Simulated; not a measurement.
## AcSb (WC-type structure)

Computed with an electronic-structure code (plane waves, PAW, 600 eV cutoff): PBE, scalar-relativistic, no spin polarisation, Γ-centred 8×8×8 mesh, 0.05 eV Gaussian smearing. The datasets are the program's generated set soft_2.

```
CELL_PARAMETERS angstrom
4.63864 0.00000 0.00000
-2.31932 4.01718 0.00000
0.00000 0.00000 4.25972
ATOMIC_POSITIONS crystal
Ac 0.00000 0.00000 0.00000
Sb 0.66667 0.33333 0.50000
```

The cell came from substitution into a structure type; whether the compound takes it is for experiment to say.

The run above is the reference. The same cell was run again with other input settings; several of them aren't fit for production, so the rows show the settings' effect and aren't properties of the material.

```tsv
keys changed	outcome	ΔE (meV/atom)	P (GPa)	gap on the mesh (eV)	cell moment (μB)	largest force component (eV/Å)	SCF iterations	rough core-seconds	new warnings
none (reference)	converged	0.0	0.0	0.06	–	0.000	–	–	–
hamiltonian.xc: "pbe" → "revpbe"; scf.algorithm: "direct_min"	converged	–	0.8	0.06	–	0.000	8	60	–
hamiltonian.xc: "pbe" → "r2scan"; hamiltonian.hubbard: {"sites": [{"species": "Ac", "l": "f", "u_eff": 1.0}], "double_counting": "fll"}; scf.mixing.preconditioner: "kerker_dos"	converged	–	0.5	0.04	–	0.000	7	40	–
hamiltonian.xc: "pbe" → "revpbe"	converged	–	0.8	0.06	–	0.000	8	17	–
scf.mixing.algorithm: "anderson"; scf.mixing.beta: 0.7; scf.mixing.ndim: 4; accuracy: "medium"	converged	0.0	0.0	0.06	–	0.000	9	24	–
scf.initial_density.chi_scale: 0.1	converged	0.0	0.0	0.06	–	0.000	8	17	–
```

ΔE is the energy with the smearing extrapolated to zero. It is left out where the change alters the Hamiltonian or the spin treatment. The varied runs start from atomic densities (corrected by the program's trained start where that serves), with the default search for lower states unless a row changes it.

Problem. What happens with these changes: hamiltonian.hubbard: {"sites": [{"species": "Ac", "l": "f", "u_eff": 5.0}], "double_counting": "amf"}?

Solution. outcome converged, P (GPa) 0.0, gap on the mesh (eV) 0.06, largest force component (eV/Å) 0.000, SCF iterations 8, rough core-seconds 27.

Changing scf.initial_density.chi_scale only steers the path to self-consistency, so the energy stays within 0.5 meV/atom.

1 further run (cut off, refused for memory, with changed atoms or starts, or in doubt) is left out.

For this crystal the k-mesh misses a band edge: under PBE at the relaxed cell a band path gives a gap of zero (metallic) where the mesh alone gives 0.06 eV, so gaps on the mesh are upper bounds.

Of the reference: No spin–orbit coupling, a notable omission for heavy elements.

Hardware for the timed runs behind this: 2 threads of Arm Neoverse V1. The hosts were shared, and the program was a development build.
